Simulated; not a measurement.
## Ge₄MoW and its competing phases

These are results of DFT PBE, scalar-relativistic, plane waves, PAW, not measurements. Settings: cutoff 420 eV, Γ-centred meshes spaced at most about 0.3 Å⁻¹, and about 0.25 Å⁻¹ or finer for metals (2π included), Gaussian smearing. No spin polarisation.

The zero of energy is the elements' standard structures at the same level; no fitted shifts are applied.

All energies are static (0 K, no zero-point motion). For metals, differences of a few meV/atom aren't resolved. These runs have no spin–orbit coupling, which can matter for W.

The competitors are the elements and 6 reference phases of this chemical system (from databases or known types: Ge2Mo, Ge2W, Ge3Mo5, Ge3W5, GeMo3, MoW), relaxed at the same level; other known phases may be missing.

The candidate was reached from: Mo/W ordered on a cell of Ge2Mo.

Space group Pmc2_1 (No. 26). a = 3.481 Å, b = 8.623 Å, c = 6.419 Å, α = 90.00°, β = 90.00°, γ = 90.00°
```csv
atom,site,symmetry,x,y,z
Ge,2b,m..,0.5000,0.2901,0.1354
Ge,2a,m..,0.0000,0.7918,0.3652
Ge,2b,m..,0.5000,0.8825,0.0615
Ge,2a,m..,0.0000,0.3825,0.4375
Mo,2a,m..,0.0000,0.9206,0.7502
W,2b,m..,0.5000,0.4209,0.7501
```

The lowest competing mixture at this composition:

```
phase    space group   source  share of atoms  ΔE_f (eV/atom)
   Ge              -  element          0.3333         -0.0032
    W              -  element          0.1667           0.000
Ge2Mo  Pnma (No. 62)      COD          0.5000          -0.162
```

The lowest database cell of Ge (-0.0032) lies slightly below the reference, hence the non-zero entry.

Question: What are the hull's energy here, the candidate's formation energy and its margin?

Answer: The hull lies at -0.082 eV/atom, the weighted sum of the last column. The candidate has -0.060 eV/atom, which is 22 meV/atom above it (21 meV/atom from unrounded values). The candidate matches no cell in the subsets of the Crystallography Open Database and the Materials Project at hand. Such a margin is small enough for a metastable phase. Whether it is a true minimum wasn't tested by phonons. It holds Ge–Ge chains (shortest 2.56 Å).
